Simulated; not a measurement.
# RhSe2 single point

input.yaml

```yaml
crystal:
  lattice:
    - [5.898783, 0.0, 0.0]
    - [0.0, 5.898783, 0.0]
    - [0.0, 0.0, 5.898783]
  atoms:
    - { symbol: Rh, position: [0.0, 0.0, 0.0] }
    - { symbol: Rh, position: [0.5, 0.0, 0.5] }
    - { symbol: Rh, position: [0.5, 0.5, 0.0] }
    - { symbol: Rh, position: [0.0, 0.5, 0.5] }
    - { symbol: Se, position: [0.381, 0.381, 0.381] }
    - { symbol: Se, position: [0.119, 0.619, 0.881] }
    - { symbol: Se, position: [0.881, 0.119, 0.619] }
    - { symbol: Se, position: [0.619, 0.881, 0.119] }
    - { symbol: Se, position: [0.619, 0.619, 0.619] }
    - { symbol: Se, position: [0.881, 0.381, 0.119] }
    - { symbol: Se, position: [0.119, 0.881, 0.381] }
    - { symbol: Se, position: [0.381, 0.119, 0.881] }
  symmetry: { tolerance: 0.0003 }
kpoints:
  mp_grid: { grid: [5, 5, 5], shift: [0, 0, 0] }
  band_path:
    path:
      - [0.0, 0.0, 0.0]
      - [0.0, 0.5, 0.0]
      - [0.5, 0.5, 0.0]
      - [0.0, 0.0, 0.0]
      - [0.5, 0.5, 0.5]
      - [0.0, 0.5, 0.0]
      - [0.5, 0.5, 0.5]
      - [0.5, 0.5, 0.0]
      - [0.5, 0.0, 0.0]
    npoints: 7
magnetization:
  spin_polarized: false
scf:
  occupations: { method: fermi_dirac, width: 0.0126 }
  lower_state_search: "off"
  max_iter: 200
hamiltonian:
  pseudopotentials: { kind: paw }
  xc: r2scan
basis:
  ecutwfc: 500
  fft_grid_basis: typed
output:
  forces: true
  stress: true
  eigenvalues: true
  bader: true
  populations: true
  elf: true
  write_potential: true
  volumetric_format: npy
  dos:
    e_range: [-12, 8]
    de: 0.05
    projected: { site_lists: { Rh: [Rh], Se: [Se] } }
checkpoint:
  read: saved_state
```

The run starts from an earlier solution of this cell. 

Excerpt of what it printed:

```
Pseudopotentials: kind: paw
Pseudopotential: Rh, paw, valence charge 17, recommended cutoff 500 eV (meta_gga), Rh.paw
Pseudopotential: Se, paw, valence charge 16, recommended cutoff 500 eV (meta_gga), Se.paw
Functional definition: r2SCAN
  exchange = r2scan_x(k0 = k0, k1 = k1, a1 = a1)
  correlation = r2scan_c
Crystal: 12 atoms, lattice volume = 205.252 Å³
Basis set: ecut = 500 eV, 5185 PW (Γ), exchange–correlation on 180×180×180 points (64 copies of the dense FFT grid, shifted against one another)
Bands: 118, of which v1, the nominal top of the filled ones, is band 98 counted from 1 (97 counted from 0)
Symmetry: 24 space group operations
Space group: Pa-3 (ITA 205), of the structure as read, at distance tolerance 1.8e-3 Å
k-points: 11 of 125
Initial density: read from a saved state, or passed on in memory by an earlier SCF of this step, an earlier step, the calling program or the single point that the run made first
Functional: x = r2scan, c = r2scan; τ floored in thin density (d = 2e-4 eV/Å³)
SCF iter   1: F=-69490.9553 eV  Δρ=2.64e-3  dr2=2.77e-3  dr2_τ=4.08e-3
SCF iter   2: F=-69490.9565 eV  Δρ=1.61e-3  dr2=1.23e-3  dr2_τ=5.46e-4
SCF iter   3: F=-69490.9565 eV  Δρ=5.83e-4  dr2=4.62e-4  dr2_τ=7.59e-5
SCF iter   4: F=-69490.9568 eV  Δρ=1.13e-4  dr2=7.03e-6  dr2_τ=4.08e-6
SCF iter   5: F=-69490.9566 eV  Δρ=2.78e-5  dr2=1.05e-6  dr2_τ=8.02e-8
SCF iter   6: F=-69490.9566 eV  Δρ=9.70e-6  dr2=1.75e-7  dr2_τ=2.52e-8
SCF iter   7: F=-69490.9566 eV  Δρ=2.35e-6  dr2=6.51e-9  dr2_τ=6.80e-10
Free energy (F): -69490.9566 eV
Harris-Foulkes:  -69490.9566 eV  (|F-HF|=5.37e-9)
Internal energy: -69490.9520 eV  (E = F + TS)
E sigma→0 (E₀):  -69490.9543 eV
Entropy (-TS):   -0.0046 eV (-0.382 meV/atom)
Fermi energy:    16.0458 eV
--- Forces (eV/Å), atoms counted from 1 ---
  atom   1  Rh     0.0000     0.0000     0.0000
  atom   2  Rh     0.0000     0.0000     0.0000
  atom   3  Rh     0.0000     0.0000     0.0000
  atom   4  Rh     0.0000     0.0000     0.0000
  atom   5  Se    -0.2631    -0.2631    -0.2631
  atom   6  Se     0.2631     0.2631    -0.2631
  atom   7  Se    -0.2631     0.2631     0.2631
  atom   8  Se     0.2631    -0.2631     0.2631
  atom   9  Se     0.2631     0.2631     0.2631
  atom  10  Se    -0.2631    -0.2631     0.2631
  atom  11  Se     0.2631    -0.2631    -0.2631
  atom  12  Se    -0.2631     0.2631    -0.2631
--- Stress (GPa, compression-positive) ---
       12.2119       0.0000       0.0000
        0.0000      12.2119       0.0000
        0.0000       0.0000      12.2119
  P = ⅓ Tr σ = 12.2119 GPa (122.119 kbar)
--- Löwdin populations: 12 sites ---
  site symbol       q [e]
     0     Rh     16.8024
     1     Rh     16.8024
     2     Rh     16.8024
     3     Rh     16.8024
     4     Se     15.9948
     5     Se     15.9948
     6     Se     15.9948
     7     Se     15.9948
     8     Se     15.9948
     9     Se     15.9948
    10     Se     15.9948
    11     Se     15.9948
  spilling = 0.0042 (of n_electrons = 196.0000)
--- Bader charges: 12 sites ---
  site symbol  charge [e]  shift [e]
     0     Rh      0.2039     0.0079
     1     Rh      0.2039     0.0079
     2     Rh      0.2039     0.0079
     3     Rh      0.2039     0.0079
     4     Se     -0.1019     0.0040
     5     Se     -0.1019     0.0040
     6     Se     -0.1019     0.0040
     7     Se     -0.1019     0.0040
     8     Se     -0.1019     0.0040
     9     Se     -0.1019     0.0040
    10     Se     -0.1020     0.0040
    11     Se     -0.1020     0.0040
```

Origin: a known structure type with other elements, at an estimated volume, so it need not be a known compound. Caveats: many states at the Fermi level without spin polarisation, so a magnetic state may lie lower.

Timing: the run behind this (12 atoms in its input) needed 3.9 min on one thread (processor not recorded). The program was a development build.
